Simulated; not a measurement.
The relaxed structure here is a generated cell of GeW3: the first start was made by a random draw of sites in a space group, and the end was not matched to a known phase here, so it may be hypothetical.

One stationary structure of GeW3. Space group P2/m (No. 10). The numbers are results of r2SCAN (plane waves to 500 eV, PAW, scalar-relativistic), not measurements.

```xyz
8
Lattice="5.0748 0.0000 0.0000 0.0000 5.1298 0.0000 -0.8415 0.0000 6.4262" Properties=species:S:1:pos:R:3 pbc="T T T"
Ge     0.8271     2.5649     5.4149
Ge     3.4062     2.5649     1.0114
W     -0.4207     2.5649     3.2131
W      0.7877     1.2637     1.0846
W      3.4456     1.2637     5.3416
W      3.4456     3.8662     5.3416
W      0.7877     3.8662     1.0846
W      2.1166     2.5649     3.2131
```

```json
{
 "volume_per_atom": "20.91 Å³",
 "band_gap": "no gap (metallic)",
 "Density of states at the Fermi level": "about 0.88 states/eV/atom (0.05 eV Fermi–Dirac broadening, 9×9×7 k-mesh)",
 "shortest_distances": "W–W 2.53 Å; Ge–W 2.53 Å; Ge–Ge 2.67 Å",
 "k-mesh": "9×9×7"
}
```

Band energies at high-symmetry points (eV from the Fermi level; labels of this space group; no spin-orbit coupling), from −5 eV up to 2.3 eV:

```json
[
 {"point": "Γ", "energies": "-3.98 -3.97 -3.80 -3.63 -3.58 -3.35 -2.90 -2.15 -1.84 -1.46 -1.32 -1.27 -1.12 -0.75 -0.22 0.20 1.16 1.19 1.48 1.56 1.97"},
 {"point": "Z", "energies": "-4.11 -3.91 -3.41 -3.23 -2.86 -2.35 -1.80 -1.64 -1.62 -1.59 -0.87 -0.69 -0.63 -0.54 -0.49 -0.39 0.10 0.19 0.82 1.13 1.32 1.54 1.98"},
 {"point": "D", "energies": "-5.00 -4.89 -4.06 -3.61 -3.31 -3.09 -2.95 -2.37 -1.92 -1.86 -1.68 -1.38 -1.17 -0.83 -0.58 -0.43 -0.25 -0.22 -0.07 0.45 0.57 0.59 0.64 1.65 1.75 2.21"},
 {"point": "B", "energies": "-4.69 -4.63 -4.59 -3.94 -3.80 -3.31 -2.88 -2.84 -2.36 -2.11 -1.80 -1.41 -1.18 -0.17 0.04 0.10 0.65 0.78 0.89 1.13 1.42 1.66 1.92"},
 {"point": "A", "energies": "-4.67 -4.27 -3.71 -3.68 -3.36 -3.06 -2.85 -2.77 -2.23 -1.97 -1.86 -1.55 -1.39 -1.33 -1.15 -0.88 -0.58 -0.39 -0.02 -0.01 1.27 1.37 1.82 1.88 2.12"},
 {"point": "E", "energies": "-4.18 -3.62 -3.61 -3.60 -3.27 -2.76 -2.20 -2.06 -2.01 -1.66 -1.41 -1.19 -1.17 -1.07 -0.91 -0.77 -0.74 -0.64 -0.56 -0.34 -0.05 0.69 0.79 0.89 1.18 1.86 1.97 2.08"},
 {"point": "C2", "energies": "-4.95 -4.47 -4.35 -4.04 -3.86 -3.13 -2.82 -2.33 -2.08 -1.72 -1.46 -1.31 -1.31 -1.28 -1.04 -0.98 -0.82 -0.75 -0.53 -0.37 -0.30 -0.04 0.32 0.64 0.70 1.03 1.03 1.70 2.01"},
 {"point": "Y2", "energies": "-4.81 -4.72 -3.75 -3.49 -3.08 -3.00 -2.97 -2.91 -2.68 -2.23 -2.22 -2.04 -1.97 -1.81 -0.97 -0.54 -0.48 -0.03 -0.03 0.09 0.77 1.39 1.77 1.88"}
]
```

No spin polarisation in the result.

The run could not lose the symmetry of its start: the end is stationary, and may be a saddle point rather than a minimum.
